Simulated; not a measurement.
The cell below belongs to a search over invented structures; it isn't taken from experiment.

Input and command of a plane-wave DFT calculation:

```yaml
crystal:
  lattice:
    - [4.081313657, 0.0, 0.0]
    - [0.0, 13.0397522451, 0.0]
    - [0.0, 0.0, 4.123014916]
  atoms:
    - { symbol: Sb, position: [0.0, 0.0904303603, 0.145634578] }
    - { symbol: Sb, position: [0.5, 0.9095696397, 0.645634578] }
    - { symbol: Sb, position: [0.5, 0.4127038709, 0.3294008092] }
    - { symbol: Sb, position: [0.0, 0.5872961291, 0.8294008092] }
    - { symbol: Te, position: [0.0, 0.7664764925, 0.3034972049] }
    - { symbol: Te, position: [0.5, 0.2335235075, 0.8034972049] }
    - { symbol: O, position: [0.0, 0.4768209685, 0.2448149039] }
    - { symbol: O, position: [0.5, 0.5231790315, 0.7448149039] }
    - { symbol: O, position: [0.5, 0.0023177335, 0.2486524941] }
    - { symbol: O, position: [0.0, 0.9976822665, 0.7486524941] }
basis:
  ecutwfc: 500
kpoints:
  mp_grid: { grid: [6, 4, 6] }
hamiltonian:
  xc: r2scan
scf:
  occupations: { method: gaussian, width: 0.02 }
output:
  forces: true
  stress: true
  eigenvalues: true
```

```bash
dft run input.yaml --threads 1 --pin off --max-ram 2560MiB --backend cpu --events-out ev --progress --plain --runs-dir out
```

Processor: Intel(R) Xeon(R) Processor @ 2.70GHz, 1 thread, on a host shared with other jobs.

Q: How long does it run, and how much memory does it take?

A: About 100 s, peak memory 1.2 GiB. 
